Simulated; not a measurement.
YCuO$_{2}$:
```cif
data_Cu3O6Y3
_chemical_formula_sum 'Y3 Cu3 O6'
_space_group_name_H-M_alt 'R-3m :H'
_space_group_IT_number 166
_space_group_name_Hall '-R 3 2"'
_cell_length_a 3.53273
_cell_length_b 3.53273
_cell_length_c 16.99963
_cell_angle_alpha 90.000
_cell_angle_beta 90.000
_cell_angle_gamma 120.000
loop_
_atom_site_label
_atom_site_type_symbol
_atom_site_symmetry_multiplicity
_atom_site_Wyckoff_symbol
_atom_site_fract_x
_atom_site_fract_y
_atom_site_fract_z
_atom_site_occupancy
Y1 Y 3 b 0.00000 0.00000 0.50000 1
Cu1 Cu 3 a 0.00000 0.00000 0.00000 1
O1 O 6 c 0.00000 0.00000 0.10638 1
```
(The calculation used a cell of 4 atoms; values per cell refer to that cell.)

Relaxed with r²SCAN.

Task: Which orbitals make up the states near the band edges in plane-wave PAW r²SCAN?

Result: Top 1 eV of the valence band: Cu 3d 77 %, O 2p 16 %. Bottom 1 eV of the conduction band: Y 4d 25 %, Cu 4s 14 %, O 2p 13 %, Cu 3d 11 %, Y 5s 8 %, O 2s 5 %, outside the projected shells 25 %. Projections are on Löwdin-orthogonalised atomic valence shells; empty p or d shells of many metals are not among them.

Task: Tabulate the density of states.

Result: States/eV per cell of 4 atoms, in 0.25 eV bins, energy from the valence-band maximum.

| E (eV) | total | O 2p | Cu 3d | Y 4d |
|---|---|---|---|---|
| -6.25 | 0.00 | 0.00 | 0.00 | 0.00 |
| -6.00 | 0.19 | 0.12 | 0.02 | 0.03 |
| -5.75 | 0.61 | 0.40 | 0.07 | 0.08 |
| -5.50 | 2.43 | 1.60 | 0.33 | 0.29 |
| -5.25 | 3.26 | 2.18 | 0.46 | 0.32 |
| -5.00 | 1.51 | 1.02 | 0.25 | 0.10 |
| -4.75 | 0.50 | 0.36 | 0.03 | 0.07 |
| -4.50 | 5.27 | 3.81 | 0.52 | 0.66 |
| -4.25 | 4.36 | 3.08 | 0.51 | 0.57 |
| -4.00 | 5.81 | 4.11 | 0.78 | 0.77 |
| -3.75 | 4.83 | 3.59 | 0.60 | 0.35 |
| -3.50 | 3.69 | 2.93 | 0.36 | 0.21 |
| -3.25 | 5.00 | 3.89 | 0.66 | 0.24 |
| -3.00 | 7.85 | 6.35 | 0.91 | 0.28 |
| -2.75 | 2.09 | 1.76 | 0.16 | 0.08 |
| -2.50 | 0.55 | 0.48 | 0.03 | 0.02 |
| -2.25 | 0.12 | 0.06 | 0.03 | 0.00 |
| -2.00 | 0.47 | 0.05 | 0.25 | 0.02 |
| -1.75 | 0.64 | 0.07 | 0.35 | 0.03 |
| -1.50 | 2.79 | 0.11 | 2.28 | 0.08 |
| -1.25 | 5.62 | 0.10 | 5.31 | 0.05 |
| -1.00 | 8.07 | 0.10 | 7.77 | 0.04 |
| -0.75 | 2.92 | 0.19 | 2.46 | 0.09 |
| -0.50 | 10.35 | 1.86 | 7.85 | 0.34 |
| -0.25 | 7.28 | 1.68 | 5.05 | 0.13 |
| 0.00 | 1.81 | 0.24 | 1.25 | 0.03 |
| 0.25 | 0.00 | 0.00 | 0.00 | 0.00 |
| 0.50 | 0.00 | 0.00 | 0.00 | 0.00 |
| 0.75 | 0.00 | 0.00 | 0.00 | 0.00 |
| 1.00 | 0.00 | 0.00 | 0.00 | 0.00 |
| 1.25 | 0.00 | 0.00 | 0.00 | 0.00 |
| 1.50 | 0.00 | 0.00 | 0.00 | 0.00 |
| 1.75 | 0.00 | 0.00 | 0.00 | 0.00 |
| 2.00 | 0.00 | 0.00 | 0.00 | 0.00 |
| 2.25 | 0.00 | 0.00 | 0.00 | 0.00 |
| 2.50 | 0.00 | 0.00 | 0.00 | 0.00 |
| 2.75 | 0.00 | 0.00 | 0.00 | 0.00 |
| 3.00 | 0.21 | 0.02 | 0.01 | 0.10 |
| 3.25 | 1.00 | 0.10 | 0.08 | 0.36 |
| 3.50 | 3.54 | 0.45 | 0.40 | 0.84 |
| 3.75 | 2.59 | 0.36 | 0.31 | 0.50 |
| 4.00 | 0.57 | 0.06 | 0.05 | 0.17 |
| 4.25 | 0.08 | 0.01 | 0.01 | 0.01 |
| 4.50 | 0.19 | 0.01 | 0.00 | 0.11 |
| 4.75 | 4.12 | 0.56 | 0.09 | 2.92 |
| 5.00 | 3.50 | 0.41 | 0.05 | 2.56 |
| 5.25 | 3.27 | 0.31 | 0.03 | 2.45 |
| 5.50 | 3.51 | 0.22 | 0.03 | 2.53 |
| 5.75 | 2.09 | 0.10 | 0.03 | 1.37 |
| 6.00 | 1.51 | 0.09 | 0.01 | 1.10 |
| 6.25 | 2.27 | 0.11 | 0.01 | 1.74 |
| 6.50 | 2.19 | 0.09 | 0.01 | 1.66 |
| 6.75 | 1.66 | 0.07 | 0.02 | 1.19 |
| 7.00 | 1.81 | 0.12 | 0.02 | 0.83 |
| 7.25 | 2.66 | 0.16 | 0.03 | 0.79 |
| 7.50 | 2.20 | 0.11 | 0.02 | 0.63 |
| 7.75 | 1.48 | 0.07 | 0.01 | 0.45 |

The workflow started from a Materials Project entry (that database holds measured and hypothetical structures alike); the Crystallography Open Database copy checked does not list it. Whether it is the stable phase at ambient conditions was not checked. The r²SCAN relaxation kept the symmetry of its start; its stability against distortions is not shown here. The run is not spin-polarised. No Hubbard U is applied. Scalar-relativistic: spin–orbit coupling is off unless named, which matters more the heavier the elements.

Potentials: the later of the program's two PAW sets.
